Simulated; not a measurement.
## Property card for TbGa3Ru

TbGa$_{3}$Ru:
```
CELL_PARAMETERS angstrom
      6.37779     0.00000     0.00000
      0.00000     6.37779     0.00000
      0.00000     0.00000     6.37779
ATOMIC_POSITIONS crystal
  Tb 0.50000 0.50000 0.00000
  Tb 0.00000 0.50000 0.50000
  Tb 0.50000 0.00000 0.50000
  Ga 0.50000 0.50000 0.50000
  Ga 0.20958 0.20958 0.79042
  Ga 0.79042 0.79042 0.20958
  Ga 0.79042 0.20958 0.79042
  Ga 0.20958 0.79042 0.20958
  Ga 0.79042 0.79042 0.79042
  Ga 0.20958 0.20958 0.20958
  Ga 0.20958 0.79042 0.79042
  Ga 0.79042 0.20958 0.20958
  Ru 0.00000 0.00000 0.50000
  Ru 0.50000 0.00000 0.00000
  Ru 0.00000 0.50000 0.00000
```
The run started spin-polarised and ended ferromagnetic.

Space group Pm-3m (No. 221); conventional cell a = b = c = 6.378 Å, α = β = γ = 90.00°.

Method: r²SCAN in a plane-wave PAW code. The cell and atoms are relaxed at this level. Other levels are named where they apply.

**Cell and energy**

```yaml
volume_per_atom: 17.29 Å³
density: 9.01 g/cm³
```

**Electronic structure**

```yaml
electronic_character: metallic (no gap)
Density of states at the Fermi level: 0.36 states/eV per atom (mean over ±0.08 eV)
```

**Magnetism**

```yaml
magnetic_order: ferromagnetic
net_moment: 1.21 μB per atom
```

The workflow started from a Materials Project entry (that database holds measured and hypothetical structures alike); the Crystallography Open Database copy checked does not list it. Its standing as an ambient phase is unchecked. The r²SCAN relaxation kept the symmetry of its start; its stability against distortions is not shown here. The final state is ferromagnetic, the only order run, not a proven ground state. Caveat: open 4f shells can settle in a state that is not the lowest. Other orbital occupations within this spin state were not tried. No Hubbard U is applied. Spin–orbit coupling is left out wherever it is not named.

Potentials: the later of the program's two PAW sets.
